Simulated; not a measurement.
NaBr (rock salt, Fm-3m) under volume change, LDA in a plane-wave PAW code, scaled uniformly.

```json
[
 {"V (Å³/atom)": "22.023", "E − E(relaxed) (meV/atom)": "19.3", "P (GPa)": "3.12", "gap on the k-mesh (eV)": "4.42"},
 {"V (Å³/atom)": "22.749", "E − E(relaxed) (meV/atom)": "8.1", "P (GPa)": "1.89", "gap on the k-mesh (eV)": "4.30"},
 {"V (Å³/atom)": "23.475", "E − E(relaxed) (meV/atom)": "1.9", "P (GPa)": "0.86", "gap on the k-mesh (eV)": "4.18"},
 {"V (Å³/atom)": "24.201", "E − E(relaxed) (meV/atom)": "0.0", "P (GPa)": "0.00", "gap on the k-mesh (eV)": "4.08"},
 {"V (Å³/atom)": "24.927", "E − E(relaxed) (meV/atom)": "1.7", "P (GPa)": "-0.73", "gap on the k-mesh (eV)": "3.98"},
 {"V (Å³/atom)": "25.653", "E − E(relaxed) (meV/atom)": "6.5", "P (GPa)": "-1.35", "gap on the k-mesh (eV)": "3.90"},
 {"V (Å³/atom)": "26.379", "E − E(relaxed) (meV/atom)": "13.8", "P (GPa)": "-1.86", "gap on the k-mesh (eV)": "3.81"}
]
```

Task: What does a third-order Birch–Murnaghan fit give for V₀, B₀ and B′?

Result: V₀ = 24.20 Å³/atom, B₀ = 26.5 GPa, B′ = 4.8.

Task: How does the gap respond to pressure near equilibrium?

Result: dE_g/d ln V ≈ -3.3 eV, so dE_g/dP = −(dE_g/d ln V)/B₀ ≈ 130 meV/GPa (for the gap sampled on this mesh).

Symmetry was held in the LDA relaxation; phonons on a q-mesh show no instability. Scalar-relativistic: spin–orbit coupling is off unless named, which matters more the heavier the elements.

Potentials: the later of the program's two PAW sets.
